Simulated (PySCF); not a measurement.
## Data sheet of C5H4F2 (SMILES FC1(F)C=CC=C1)

```csv
quantity,value,level,conditions
dipole moment,2.57 D,"B3LYP/def2-TZVP, PySCF",[1]
dipole moment,2.33 D,"PBE/def2-TZVP, PySCF",[1]
highest occupied level,-6.81 eV,"B3LYP/def2-TZVP, PySCF",[1]
highest occupied level,-5.94 eV,"PBE/def2-TZVP, PySCF",[1]
mean static polarisability,54.8 bohr³,"B3LYP/def2-TZVP, PySCF",[1]
mean static polarisability,56.0 bohr³,"PBE/def2-TZVP, PySCF",[1]
orbital gap,4.63 eV,"B3LYP/def2-TZVP, PySCF",[1]
orbital gap,3.03 eV,"PBE/def2-TZVP, PySCF",[1]
```

[1] gas phase, geometry PBE-D3(BJ)/def2-SVP.

Read each number with its level of theory.
